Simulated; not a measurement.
SiO$_{2}$:
```cif
data_O8Si4
_chemical_formula_sum 'Si4 O8'
_space_group_name_H-M_alt 'P43212'
_space_group_IT_number 96
_space_group_name_Hall 'P 4nw 2abw'
_cell_length_a 5.02842
_cell_length_b 5.02842
_cell_length_c 7.01050
_cell_angle_alpha 90.000
_cell_angle_beta 90.000
_cell_angle_gamma 90.000
loop_
_atom_site_label
_atom_site_type_symbol
_atom_site_symmetry_multiplicity
_atom_site_Wyckoff_symbol
_atom_site_fract_x
_atom_site_fract_y
_atom_site_fract_z
_atom_site_occupancy
Si1 Si 4 a 0.20197 0.20197 0.00000 1
O1 O 8 b 0.39815 0.26040 0.17830 1
```

Relaxed with PBEsol.

Task: Give the optical modes at the zone centre with their infrared activity from DFPT, plane-wave PAW PBEsol.

Result: Transverse frequencies, without the LO–TO term; a row sums one degenerate level.

| ω (cm⁻¹) | degeneracy | IR ((D/Å)²/amu) | activity | symmetry |
|---|---|---|---|---|
| 37 | 1 | 0.00 | IR-inactive | B1 |
| 110 | 1 | 0.00 | IR-inactive | B1 |
| 138 | 2 | 0.25 | IR | E |
| 214 | 1 | 0.00 | IR-inactive | A1 |
| 255 | 2 | 0.16 | IR | E |
| 268 | 1 | 0.00 | IR-inactive | B2 |
| 279 | 1 | 1.73 | IR | A2 |
| 344 | 1 | 0.00 | IR-inactive | A1 |
| 358 | 1 | 0.00 | IR-inactive | B1 |
| 361 | 2 | 3.70 | IR | E |
| 392 | 1 | 0.00 | IR-inactive | A1 |
| 414 | 1 | 0.00 | IR-inactive | B2 |
| 440 | 2 | 28.99 | IR | E |
| 463 | 1 | 11.65 | IR | A2 |
| 594 | 2 | 3.60 | IR | E |
| 764 | 1 | 0.00 | IR-inactive | B1 |
| 765 | 1 | 0.00 | IR-inactive | B2 |
| 766 | 1 | 6.88 | IR | A2 |
| 772 | 2 | 0.04 | IR | E |
| 1058 | 1 | 0.00 | IR-inactive | A1 |
| 1061 | 2 | 119.94 | IR | E |
| 1062 | 1 | 0.00 | IR-inactive | B1 |
| 1064 | 1 | 57.15 | IR | A2 |
| 1111 | 1 | 0.00 | IR-inactive | B2 |
| 1177 | 2 | 1.93 | IR | E |

Task: How high does the top mode go among those that the LO–TO term moves?

Result: 1220 cm⁻¹ for q along x, 1220 cm⁻¹ for q along y, 1212 cm⁻¹ for q along z.

Space group P4_32_12. The workflow started from a Materials Project entry (that database holds measured and hypothetical structures alike); the Crystallography Open Database files this formula in space group No. 96, but the cells were not matched. It is not the phase usual at ambient conditions (space group No. 92, 152, 154). The cell was relaxed with PBEsol under the symmetry of its start; whether a distortion lowers the energy is not shown.

Potentials: the earlier of the program's two PAW sets. The files were generated under PBE; for other functionals the program regenerates the frozen cores, and for LDA and PBEsol the local potential too.
